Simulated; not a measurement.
# Is this Bi₂Au stable against decomposition?

Theory: DFT PBE, scalar-relativistic, plane waves, PAW. Settings: cutoff 420 eV, Γ-centred meshes spaced at most about 0.3 Å⁻¹, and about 0.25 Å⁻¹ or finer for metals (2π included), Gaussian smearing. No spin polarisation.

Energies over the elements count from the elements' standard structures at the same level, with no fitted energy shifts.

Temperature and zero-point effects are left out. These runs have no spin–orbit coupling, which can matter for Au and Bi.

The competitors are the elements and 4 reference phases of this chemical system (from databases or known types: Bi3Au, BiAu, BiAu2, BiAu3), relaxed at the same level; other known phases may be missing.

The candidate was reached from: Au2S type (Pn-3m).

```xyz
6
Lattice="6.2439 0.0000 0.0000 0.0000 6.2439 0.0000 0.0000 0.0000 6.2439" Properties=species:S:1:pos:R:3 pbc="T T T"
Bi    1.5610    1.5610    1.5610
Bi    1.5610    4.6830    4.6830
Bi    4.6830    4.6830    1.5610
Bi    4.6830    1.5610    4.6830
Au    0.0000    0.0000    0.0000
Au    3.1220    3.1220    3.1220
```

Question: Into what would it decompose?

Answer: Its formation energy is 0.713 eV/atom. The lowest competing mixture at this composition is this:

| phase | space group | source | share of atoms | ΔE_f (eV/atom) |
| --- | --- | --- | --- | --- |
| Bi | - | element | 0.5000 | -0.0015 |
| BiAu2 | Fd-3m (No. 227) | Materials Project | 0.5000 | -0.056 |

The lowest database cell of Bi (-0.0015) lies slightly below the reference, hence the non-zero entry.

The mixture lies at -0.029 eV/atom, and the candidate lies 0.74 eV/atom above it. The candidate matches no cell in the subsets of the Crystallography Open Database and the Materials Project at hand. The margin is far too high for a likely synthesis. It has the cuprite type.
